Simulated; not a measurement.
LiBr (rock salt, space group No. 225) under volume change, the unnamed program at the PBEsol level (PAW), scaled uniformly.

| V (Å³/atom) | E − E(relaxed) (meV/atom) | P (GPa) | gap on the k-mesh (eV) |
|---|---|---|---|
| 18.021 | 17.1 | 3.35 | 5.46 |
| 18.615 | 7.2 | 2.04 | 5.29 |
| 19.209 | 1.7 | 0.94 | 5.13 |
| 19.803 | 0.0 | 0.00 | 4.98 |
| 20.398 | 1.5 | -0.80 | 4.85 |
| 20.992 | 5.8 | -1.48 | 4.73 |
| 21.586 | 12.4 | -2.05 | 4.62 |

Q: What does a third-order Birch–Murnaghan fit give for V₀, B₀ and B′?

A: V₀ = 19.80 Å³/atom, B₀ = 28.8 GPa, B′ = 4.4.

Q: How does the gap respond to pressure near equilibrium?

A: dE_g/d ln V ≈ -4.6 eV, so dE_g/dP = −(dE_g/d ln V)/B₀ ≈ 160 meV/GPa (for the gap sampled on this mesh).

Space group Fm-3m (rock salt). The PBEsol relaxation kept the symmetry of its start. Scalar-relativistic: spin–orbit coupling is off unless named, which matters more the heavier the elements.

Potentials: the later of the program's two PAW sets.
